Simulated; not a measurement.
LaMg3:
```yaml
crystal:
  lattice:
    - [0.00000, 3.75079, 3.75079]
    - [3.75079, 0.00000, 3.75079]
    - [3.75079, 3.75079, 0.00000]
  atoms:
    - { symbol: La, position: [0.00000, 0.00000, 0.00000] }
    - { symbol: Mg, position: [0.50000, 0.50000, 0.50000] }
    - { symbol: Mg, position: [0.25000, 0.25000, 0.25000] }
    - { symbol: Mg, position: [0.75000, 0.75000, 0.75000] }
```

Relaxed with r²SCAN. Special points in fractions of this cell's reciprocal vectors: Γ (0.000, 0.000, 0.000); X (0.500, 0.000, 0.500); U (0.625, 0.250, 0.625); K (0.375, 0.375, 0.750); L (0.500, 0.500, 0.500); W (0.500, 0.250, 0.750).

Task: List the band energies nearest the Fermi level at these points for DFT-r²SCAN with PAW potentials.

Result: In eV from the Fermi level; about four levels below and three above (degenerate sets whole), none deeper than 8.9 eV; points with the same levels are listed once.

| k | below | above |
|---|---|---|
| Γ | -6.07 -0.88 -0.88 -0.88 | 0.84 0.84 1.17 |
| X | -2.88 -2.37 -0.38 -0.38 | 1.05 1.80 1.80 |
| U | -2.86 -2.79 -0.61 -0.59 | 1.11 1.96 1.99 |
| L | -3.98 -3.72 -1.05 -1.05 | 0.89 1.41 1.41 |
| W | -3.25 -2.71 -2.71 -1.77 | 0.73 0.73 1.65 |

Space group Fm-3m. The first step of the workflow began from a Materials Project structure, measured or hypothetical; the Crystallography Open Database files this formula in space group No. 225, but the cells were not matched. Whether it is the stable phase at ambient conditions was not checked. The r²SCAN relaxation kept the symmetry of its start; its stability against distortions is not shown here. Spin–orbit coupling is left out wherever it is not named.

Potentials: the later of the program's two PAW sets.
